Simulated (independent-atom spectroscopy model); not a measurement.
# Angle-resolved photoemission from 7.1 nm GaN on Si

Calculated: angle-resolved photoelectron peak ratio of a uniform film on a substrate, with effective attenuation lengths from TPP-2M inelastic mean free paths (nominal band gaps) corrected for elastic scattering by the single-scattering albedo, Dirac-Hartree-Slater cross sections, magic-angle geometry in the dipole approximation. Angles are from the surface normal. Film GaN (5.59 g/cm³) on Si (2.33 g/cm³), photon energy 1253.6 eV, peaks Ga 3p3/2 (film) and Si 2s (substrate).

Attenuation lengths: 1.84 nm for the film peak in the film, 1.78 nm for the substrate peak in the film and 2.33 nm in the substrate.

The ratio is R = R∞·[1 − exp(−d/(L_f cos θ))]/exp(−d/(L_s cos θ)), with L_f and L_s the first two lengths and R∞ = 1.423 the ratio of the bulk signals, which holds the third.

```tsv
emission angle (°)	film/substrate ratio
0	75.9
10	80.8
20	98.5
30	142
40	261
```
